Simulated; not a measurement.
Input file for the unnamed code:

Unnamed-code input:
```yaml
crystal:
  lattice:
    - [-10.2283348321, 10.2283348321, 1.9009329713]
    - [10.2283348321, -10.2283348321, 1.9009329713]
    - [10.2283348321, 10.2283348321, -1.9009329713]
  atoms:
    - { symbol: Nb, position: [0.2661385773, 0.864930215, 0.1310687922] }
    - { symbol: Nb, position: [0.7338614227, 0.135069785, 0.8689312078] }
    - { symbol: Nb, position: [0.864930215, 0.7338614227, 0.5987916377] }
    - { symbol: Nb, position: [0.135069785, 0.2661385773, 0.4012083623] }
    - { symbol: Nb, position: [0.7338614227, 0.864930215, 0.5987916377] }
    - { symbol: Nb, position: [0.2661385773, 0.135069785, 0.4012083623] }
    - { symbol: Nb, position: [0.135069785, 0.7338614227, 0.8689312078] }
    - { symbol: Nb, position: [0.864930215, 0.2661385773, 0.1310687922] }
    - { symbol: Nb, position: [0.0, 0.8687163812, 0.8687163812] }
    - { symbol: Nb, position: [0.0, 0.1312836188, 0.1312836188] }
    - { symbol: Nb, position: [0.8687163812, 0.0, 0.8687163812] }
    - { symbol: Nb, position: [0.1312836188, 0.0, 0.1312836188] }
    - { symbol: Nb, position: [0.0, 0.4002768187, 0.4002768187] }
    - { symbol: Nb, position: [0.0, 0.5997231813, 0.5997231813] }
    - { symbol: Nb, position: [0.4002768187, 0.0, 0.4002768187] }
    - { symbol: Nb, position: [0.5997231813, 0.0, 0.5997231813] }
    - { symbol: O, position: [0.0692593355, 0.7901285368, 0.8593878723] }
    - { symbol: O, position: [0.9307406645, 0.2098714632, 0.1406121277] }
    - { symbol: O, position: [0.7901285368, 0.9307406645, 0.7208692012] }
    - { symbol: O, position: [0.2098714632, 0.0692593355, 0.2791307988] }
    - { symbol: O, position: [0.9307406645, 0.7901285368, 0.7208692012] }
    - { symbol: O, position: [0.0692593355, 0.2098714632, 0.2791307988] }
    - { symbol: O, position: [0.2098714632, 0.9307406645, 0.1406121277] }
    - { symbol: O, position: [0.7901285368, 0.0692593355, 0.8593878723] }
    - { symbol: O, position: [0.2060721276, 0.2060721276, 0.4121442552] }
    - { symbol: O, position: [0.7939278724, 0.7939278724, 0.5878557448] }
    - { symbol: O, position: [0.2060721276, 0.7939278724, 0.0] }
    - { symbol: O, position: [0.7939278724, 0.2060721276, 0.0] }
    - { symbol: O, position: [0.3513605966, 0.7895761187, 0.1409367153] }
    - { symbol: O, position: [0.6486394034, 0.2104238813, 0.8590632847] }
    - { symbol: O, position: [0.7895761187, 0.6486394034, 0.4382155222] }
    - { symbol: O, position: [0.2104238813, 0.3513605966, 0.5617844778] }
    - { symbol: O, position: [0.6486394034, 0.7895761187, 0.4382155222] }
    - { symbol: O, position: [0.3513605966, 0.2104238813, 0.5617844778] }
    - { symbol: O, position: [0.2104238813, 0.6486394034, 0.8590632847] }
    - { symbol: O, position: [0.7895761187, 0.3513605966, 0.1409367153] }
    - { symbol: O, position: [0.9302196451, 0.0697803549, 0.0] }
    - { symbol: O, position: [0.0697803549, 0.9302196451, 0.0] }
    - { symbol: O, position: [0.0697803549, 0.0697803549, 0.1395607098] }
    - { symbol: O, position: [0.9302196451, 0.9302196451, 0.8604392902] }
    - { symbol: O, position: [0.5, 0.6446691965, 0.1446691965] }
    - { symbol: O, position: [0.5, 0.3553308035, 0.8553308035] }
    - { symbol: O, position: [0.6446691965, 0.5, 0.1446691965] }
    - { symbol: O, position: [0.3553308035, 0.5, 0.8553308035] }
    - { symbol: O, position: [0.9313784298, 0.3474767657, 0.2788551955] }
    - { symbol: O, position: [0.0686215702, 0.6525232343, 0.7211448045] }
    - { symbol: O, position: [0.3474767657, 0.0686215702, 0.4160983358] }
    - { symbol: O, position: [0.6525232343, 0.9313784298, 0.5839016642] }
    - { symbol: O, position: [0.0686215702, 0.3474767657, 0.4160983358] }
    - { symbol: O, position: [0.9313784298, 0.6525232343, 0.5839016642] }
    - { symbol: O, position: [0.6525232343, 0.0686215702, 0.7211448045] }
    - { symbol: O, position: [0.3474767657, 0.9313784298, 0.2788551955] }
    - { symbol: O, position: [0.5, 0.0665599231, 0.5665599231] }
    - { symbol: O, position: [0.5, 0.9334400769, 0.4334400769] }
    - { symbol: O, position: [0.0665599231, 0.5, 0.5665599231] }
    - { symbol: O, position: [0.9334400769, 0.5, 0.4334400769] }
kpoints:
  mp_grid: { grid: [8, 8, 8] }
hamiltonian:
  xc: r2scan
  pseudopotentials: { paw: { folder: ./paw }, kind: paw }
scf:
  occupations: { method: gaussian, width: 0.01 }
relax:
  f_tol: 0.002
  max_steps: 60
  cell: { stress_tol: 0.015 }
output: { eigenvalues: true }
```

Output (shortened):

```
Relaxation: its limit of steps is 60 (relax.max_steps)
basis.fft_grid_basis auto: the FFT boxes are laid along the combinations [[1, 1, 0], [0, 1, 0], [0, 0, 1]] of the cell's own vectors, 3.802, 14.589 and 14.589 …
Pseudopotentials: kind: paw
Pseudopotential: Nb, paw, valence charge 13
Pseudopotential: O, paw, valence charge 6
Functional definition: r2SCAN
Crystal: 56 atoms, lattice volume = 795.494 Å³
Basis set: ecut = 500 eV, 20159 PW (Γ), FFT grids on a1+a2, a2, a3, exchange–correlation on 120×432×432 points (64 copies of the dense FFT grid, shifted against one another)
Bands: 280, of which v1, the nominal top of the filled ones, is band 224 counted from 1 (223 counted from 0)
Symmetry: 16 space group operations
Space group: I4/mmm (ITA 139), of the structure as read, at distance tolerance 9.3e-5 Å
k-points: 59 of 512
PAW frozen core: Nb, regenerated for the run's functional
PAW frozen core: O, regenerated for the run's functional
Initial density: superposition of atomic densities (chi_scale 0.1, normalization cell, long waves kept (reshape's long-wave potential 0.83 eV rms))
Initial wavefunctions: pseudopotential atomic-orbital guess
Eigensolver: davidson
Functional: x = r2scan, c = r2scan; τ floored in thin density (d = 2e-4 eV/Å³)
all-band conjugate gradients solve this SCF's bands
SCF 1 converged in 13 iterations: F = -95818.793294 eV  dr2 = 4.75e-8
relax step   1: F+E_penalty+E_count = -95818.79329435 eV  Δ(F+E_penalty+E_count) = +0.000e0 eV  max|allowed force component| = 1.825e-2 eV/Å  Δτ_max = 0.0000 Å  P = +0.014 GPa  Ω = 795.494 Å³  (13 SCF iters, dr2 threshold 1.00e-7 eV, accepted)
density extrapolation: transplant  |δρ|_rms = 5.836e-2 e/Å³  SAD shift = 1.156e-3 e/Å³
Crystal: 56 atoms, lattice volume = 795.577 Å³
Initial density: handed on by an earlier stage of this run
Initial wavefunctions: those handed on with the density
SCF 2 converged in 7 iterations: F = -95818.793338 eV  dr2 = 1.69e-9
relax step   2: F+E_penalty+E_count = -95818.79333760 eV  Δ(F+E_penalty+E_count) = -4.325e-5 eV  max|allowed force component| = 4.461e-3 eV/Å  Δτ_max = 0.0009 Å  P = -0.002 GPa  Ω = 795.577 Å³  energy of the carried Pulay correction = -5.289e-5 eV  (7 SCF …
density extrapolation: transplant  |δρ|_rms = 5.836e-2 e/Å³  SAD shift = 2.405e-4 e/Å³
Crystal: 56 atoms, lattice volume = 795.579 Å³
SCF 3 converged in 6 iterations: F = -95818.793341 eV  dr2 = 9.09e-10
relax step   3: F+E_penalty+E_count = -95818.79334118 eV  Δ(F+E_penalty+E_count) = -3.579e-6 eV  max|allowed force component| = 7.010e-4 eV/Å  Δτ_max = 0.0002 Å  P =  0.000 GPa  Ω = 795.579 Å³  energy of the carried Pulay correction = -5.422e-5 eV  (6 SCF …
Crystal: 56 atoms, lattice volume = 795.579 Å³
Initial wavefunctions: pseudopotential atomic-orbital guess (no wavefunctions were taken with the density)
SCF 4 converged in 6 iterations: F = -95818.793403 eV  dr2 = 6.73e-12
relax step   4: F+E_penalty+E_count = -95818.79340266 eV  Δ(F+E_penalty+E_count) = -6.148e-5 eV  max|allowed force component| = 6.966e-4 eV/Å  Δτ_max = 0.0000 Å  P =  0.000 GPa  Ω = 795.579 Å³  stress off target by 4.92e-4 GPa  SCF on the basis re-selected at …
SCF converged after 6 iterations
Stability not checked: this state was not tested for a lower state beside it, because too few of the mixer's solves of this state at the end of the SCF gave a …
Free energy (F): -95818.793403 eV
Harris-Foulkes:  -95818.793403 eV  (|F-HF|=1.46e-11)
Internal energy: -95818.793403 eV  (E = F + TS)
E sigma→0 (E₀):  -95818.793403 eV
Fermi energy:    6.883132 eV
--- Per-component energies (eV) ---
  E_band       = -4355.499021
  E_kinetic    = 12717.777503
  E_local      = -38231.963850  (includes V_loc(G=0)·N_el)
  E_nonlocal   = 3490.456258
  E_hartree    = 14243.531828
  E_xc         = -5393.386973
  E_vxc        = -7647.443108  (∫ρ·V_xc dr)
  E_paw        = -56143.656491  (= ΣΔE_a)
  E_vpaw       = -3661.769782  (= ΣTr[D̂ρ^β])
  E_aug_tail   = 0.010997  (compensation charges beyond the density's cutoff)
  E_vtau       = 490.369347  (kinetic-family band-sum trace: ∫τ·v_τ [+ j·A + Jᵃ·Aᵃ] dr)
  E_ewald      = -26497.206144
  E_core_change = -4.356529  (= ΣΔE_core)
  E_smearing   =  0.000000  (= −TS)
  E_closure    =  0.000000  (closes the sum)
  Σ components = -95818.793403   (vs F -95818.793403, Δ=0.00e0)
--- Forces (eV/Å), atoms counted from 1 ---
  atom   1  Nb    -0.00069658     0.00051684     0.00000000
  atom   2  Nb     0.00069658    -0.00051684     0.00000000
  atom   3  Nb    -0.00051684    -0.00069658     0.00000000
  atom   4  Nb     0.00051684     0.00069658     0.00000000
  atom   5  Nb    -0.00069658    -0.00051684     0.00000000
  atom   6  Nb     0.00069658     0.00051684     0.00000000
  atom   7  Nb    -0.00051684     0.00069658     0.00000000
  atom   8  Nb     0.00051684    -0.00069658     0.00000000
  atom   9  Nb     0.00012495     0.00000000     0.00000000
  atom  10  Nb    -0.00012495     0.00000000     0.00000000
  atom  11  Nb     0.00000000     0.00012495     0.00000000
  atom  12  Nb     0.00000000    -0.00012495     0.00000000
  atom  13  Nb    -0.00010754     0.00000000     0.00000000
  atom  14  Nb     0.00010754     0.00000000     0.00000000
  atom  15  Nb     0.00000000    -0.00010754     0.00000000
  atom  16  Nb     0.00000000     0.00010754     0.00000000
  atom  17  O      0.00021580    -0.00028379     0.00000000
  atom  18  O     -0.00021580     0.00028379     0.00000000
  atom  19  O      0.00028379     0.00021580     0.00000000
  atom  20  O     -0.00028379    -0.00021580     0.00000000
  atom  21  O      0.00021580     0.00028379     0.00000000
  atom  22  O     -0.00021580    -0.00028379     0.00000000
  atom  23  O      0.00028379    -0.00021580     0.00000000
  atom  24  O     -0.00028379     0.00021580     0.00000000
  atom  25  O     -0.00005269    -0.00005269     0.00000000
  atom  26  O      0.00005269     0.00005269     0.00000000
  atom  27  O      0.00005269    -0.00005269     0.00000000
  atom  28  O     -0.00005269     0.00005269     0.00000000
  atom  29  O      0.00029799    -0.00025330     0.00000000
  atom  30  O     -0.00029799     0.00025330     0.00000000
  atom  31  O      0.00025330     0.00029799     0.00000000
  atom  32  O     -0.00025330    -0.00029799     0.00000000
  atom  33  O      0.00029799     0.00025330     0.00000000
  atom  34  O     -0.00029799    -0.00025330     0.00000000
  atom  35  O      0.00025330    -0.00029799     0.00000000
  atom  36  O     -0.00025330     0.00029799     0.00000000
  atom  37  O      0.00001333    -0.00001333     0.00000000
  atom  38  O     -0.00001333     0.00001333     0.00000000
  atom  39  O      0.00001333     0.00001333     0.00000000
  atom  40  O     -0.00001333    -0.00001333     0.00000000
  atom  41  O     -0.00023246     0.00000000     0.00000000
  atom  42  O      0.00023246     0.00000000     0.00000000
  atom  43  O      0.00000000    -0.00023246     0.00000000
  atom  44  O      0.00000000     0.00023246     0.00000000
  atom  45  O     -0.00012245     0.00025545     0.00000000
  atom  46  O      0.00012245    -0.00025545     0.00000000
  atom  47  O     -0.00025545    -0.00012245     0.00000000
  atom  48  O      0.00025545     0.00012245     0.00000000
  atom  49  O     -0.00012245    -0.00025545     0.00000000
  atom  50  O      0.00012245     0.00025545     0.00000000
  atom  51  O     -0.00025545     0.00012245     0.00000000
  atom  52  O      0.00025545    -0.00012245     0.00000000
  atom  53  O      0.00002429     0.00000000     0.00000000
  atom  54  O     -0.00002429     0.00000000     0.00000000
  atom  55  O      0.00000000     0.00002429     0.00000000
  atom  56  O      0.00000000    -0.00002429     0.00000000
  max |Σ_I F_I| component: 3.60e-19 eV/Å
--- Stress (GPa, compression-positive) ---
       -0.000220       0.000000       0.000000
        0.000000      -0.000220       0.000000
        0.000000       0.000000      -0.000492
  P = ⅓ Tr σ = -0.0003 GPa (-0.003 kbar)
  The stress holds the Pulay correction. Without it, at fixed plane waves, as pw.x and ABINIT print it: P = -0.1024 GPa
  The stress includes an estimate of the error left by incomplete SCF convergence (largest component  0.0000 GPa …
--- Band table (eV; the first three rows and the last of 59) ---
  k-point 0: bands = ["-50.9826", "-50.9700", "-50.9700", "-50.9586", "-50.6022", "-50.6022", "-50.6000", "-50.6000", "-50.5880", "-50.5880", "-50.5858", "-50.5858", "-50.3827", "-50.3806", "-50.3806", "-50.3785", "-26.8146", "-26.7764", "-26.7764", …
  k-point 1: bands = ["-50.9826", "-50.9700", "-50.9700", "-50.9586", "-50.6022", "-50.6022", "-50.6000", "-50.6000", "-50.5880", "-50.5880", "-50.5858", "-50.5858", "-50.3827", "-50.3806", "-50.3806", "-50.3785", "-26.8145", "-26.7764", "-26.7763", …
  k-point 2: bands = ["-50.9826", "-50.9700", "-50.9700", "-50.9586", "-50.6022", "-50.6022", "-50.6000", "-50.6000", "-50.5880", "-50.5880", "-50.5858", "-50.5858", "-50.3827", "-50.3806", "-50.3806", "-50.3785", "-26.8144", "-26.7764", "-26.7762", …
  k-point 58: bands = ["-50.9826", "-50.9700", "-50.9700", "-50.9586", "-50.6022", "-50.6022", "-50.6000", "-50.6000", "-50.5880", "-50.5880", "-50.5858", "-50.5858", "-50.3827", "-50.3806", "-50.3806", "-50.3785", "-26.8140", "-26.7762", "-26.7762", …
  band table: 280 of 280 bands, residual norms ≤ 1.0e-3 eV
--- Relaxed structure (3 steps of the walk, 3 accepted, 1 SCFs on fresh bases) ---
  F+E_penalty+E_count = -95818.79340266 eV   max|allowed force component| = 6.966e-4 eV/Å   (the final SCF, on the basis selected at the relaxed cell)
to start a new deck from the relaxed geometry:
  cell:  # Å, volume = 795.5787 Å³
    - [-10.228985543755446, 10.228985543755446, 1.900894491906935]
    - [10.228985543755446, -10.228985543755446, 1.900894491906935]
    - [10.228985543755446, 10.228985543755446, -1.900894491906935]
  atoms:
    - { symbol: Nb, position: [0.2661304835190131, 0.8649213301516756, 0.1310518136706888] }
    - { symbol: Nb, position: [0.733869516480987, 0.13507866984832437, 0.8689481863293114] }
    - { symbol: Nb, position: [0.8649213301516756, 0.7338695164809866, 0.5987908466326625] }
    - { symbol: Nb, position: [0.1350786698483244, 0.26613048351901314, 0.40120915336733765] }
    - { symbol: Nb, position: [0.7338695164809866, 0.8649213301516756, 0.5987908466326625] }
    - { symbol: Nb, position: [0.26613048351901314, 0.1350786698483244, 0.40120915336733765] }
    - { symbol: Nb, position: [0.13507866984832437, 0.733869516480987, 0.8689481863293114] }
    - { symbol: Nb, position: [0.8649213301516756, 0.2661304835190131, 0.1310518136706888] }
    - { symbol: Nb, position: [0.0, 0.8687201799964219, 0.8687201799964219] }
    - { symbol: Nb, position: [0.0, 0.13127982000357838, 0.13127982000357838] }
    - { symbol: Nb, position: [0.8687201799964219, 0.0, 0.8687201799964219] }
    - { symbol: Nb, position: [0.13127982000357838, 0.0, 0.13127982000357838] }
    - { symbol: Nb, position: [0.0, 0.40027132933780296, 0.40027132933780296] }
    - { symbol: Nb, position: [0.0, 0.599728670662197, 0.599728670662197] }
    - { symbol: Nb, position: [0.40027132933780296, 0.0, 0.40027132933780296] }
    - { symbol: Nb, position: [0.599728670662197, 0.0, 0.599728670662197] }
    - { symbol: O, position: [0.06928018495552579, 0.7901326120427787, 0.8594127969983048] }
    - { symbol: O, position: [0.9307198150444742, 0.20986738795722137, 0.14058720300169575] }
    - { symbol: O, position: [0.7901326120427785, 0.9307198150444743, 0.7208524270872527] }
    - { symbol: O, position: [0.20986738795722143, 0.06928018495552576, 0.2791475729127473] }
    - { symbol: O, position: [0.9307198150444743, 0.7901326120427785, 0.7208524270872527] }
    - { symbol: O, position: [0.06928018495552576, 0.20986738795722143, 0.2791475729127473] }
    - { symbol: O, position: [0.20986738795722137, 0.9307198150444742, 0.14058720300169575] }
    - { symbol: O, position: [0.7901326120427787, 0.06928018495552579, 0.8594127969983048] }
    - { symbol: O, position: [0.20608993517628038, 0.20608993517628038, 0.41217987035256076] }
    - { symbol: O, position: [0.7939100648237196, 0.7939100648237196, 0.5878201296474393] }
    - { symbol: O, position: [0.20608993517628027, 0.7939100648237196, 0.0] }
    - { symbol: O, position: [0.7939100648237196, 0.20608993517628027, 0.0] }
    - { symbol: O, position: [0.3513460668046441, 0.7896164533352856, 0.14096252013992985] }
    - { symbol: O, position: [0.648653933195356, 0.21038354666471423, 0.8590374798600703] }
    - { symbol: O, position: [0.7896164533352857, 0.6486539331953559, 0.43827038653064165] }
    - { symbol: O, position: [0.21038354666471426, 0.35134606680464414, 0.5617296134693586] }
    - { symbol: O, position: [0.6486539331953559, 0.7896164533352857, 0.43827038653064165] }
    - { symbol: O, position: [0.35134606680464414, 0.21038354666471426, 0.5617296134693586] }
    - { symbol: O, position: [0.21038354666471423, 0.648653933195356, 0.8590374798600703] }
    - { symbol: O, position: [0.7896164533352856, 0.3513460668046441, 0.14096252013992985] }
    - { symbol: O, position: [0.9302110646301487, 0.06978893536985126, 0.0] }
    - { symbol: O, position: [0.06978893536985126, 0.9302110646301487, 0.0] }
    - { symbol: O, position: [0.06978893536985126, 0.06978893536985126, 0.13957787073970251] }
    - { symbol: O, position: [0.9302110646301486, 0.9302110646301486, 0.8604221292602974] }
    - { symbol: O, position: [0.5, 0.6446514812762854, 0.14465148127628533] }
    - { symbol: O, position: [0.5, 0.35534851872371476, 0.8553485187237148] }
    - { symbol: O, position: [0.6446514812762854, 0.5, 0.14465148127628533] }
    - { symbol: O, position: [0.35534851872371476, 0.5, 0.8553485187237148] }
    - { symbol: O, position: [0.9313728925685738, 0.3474946734446892, 0.2788675660132631] }
    - { symbol: O, position: [0.06862710743142604, 0.6525053265553108, 0.7211324339867369] }
    - { symbol: O, position: [0.34749467344468926, 0.06862710743142611, 0.4161217808761154] }
    - { symbol: O, position: [0.6525053265553109, 0.9313728925685738, 0.5838782191238848] }
    - { symbol: O, position: [0.06862710743142611, 0.34749467344468926, 0.4161217808761154] }
    - { symbol: O, position: [0.9313728925685738, 0.6525053265553109, 0.5838782191238848] }
    - { symbol: O, position: [0.6525053265553108, 0.06862710743142604, 0.7211324339867369] }
    - { symbol: O, position: [0.3474946734446892, 0.9313728925685738, 0.2788675660132631] }
    - { symbol: O, position: [0.5, 0.06652487462384142, 0.5665248746238414] }
    - { symbol: O, position: [0.5, 0.9334751253761585, 0.4334751253761586] }
    - { symbol: O, position: [0.06652487462384142, 0.5, 0.5665248746238414] }
    - { symbol: O, position: [0.9334751253761585, 0.5, 0.4334751253761586] }
```

Cost: around 70 core-minutes (rough) on shared cores.

The workflow started from a Materials Project entry (that database holds measured and hypothetical structures alike); the Crystallography Open Database files this formula in space group No. 139, but the cells were not matched. Whether it is the stable phase at ambient conditions was not checked. The r²SCAN relaxation kept the symmetry of its start; whether a distortion lowers the energy is not shown. No spin polarisation was allowed. Spin–orbit coupling is left out wherever it is not named.

Potentials: the earlier of the program's two PAW sets. The files were generated under PBE; for other functionals the program regenerates the frozen cores, and for LDA and PBEsol the local potential too.

The unnamed code is a plane-wave DFT program.
